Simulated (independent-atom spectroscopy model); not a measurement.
Simulated ion backscattering from a thin film (Rutherford cross sections with L'Ecuyer screening, mean atomic weights, no energy loss or resonances); ideal resolution, and atoms about as light as the ion give no peak. Conditions: 2 MeV ⁴He ions, scattering angle 160°.

Q: Which composition gives this spectrum?

| energy (keV) | relative intensity |
| --- | --- |
| 1208 | 100.0 |
| 1356 | 60.0 |

In this model the signal per atom, relative to the largest, is 0.556 for the peak at 1208, 1.00 for the peak at 1356.

A. CaP₃
B. Ca₅P₈
C. Ca₂P
D. Ca₂P₃

A: A. Assignments: 1208 P, 1356 Ca. Intensity over signal per atom gives P 100.0/0.556 ≈ 180, Ca 60.0/1.00 ≈ 60, in the ratio 3 : 1.
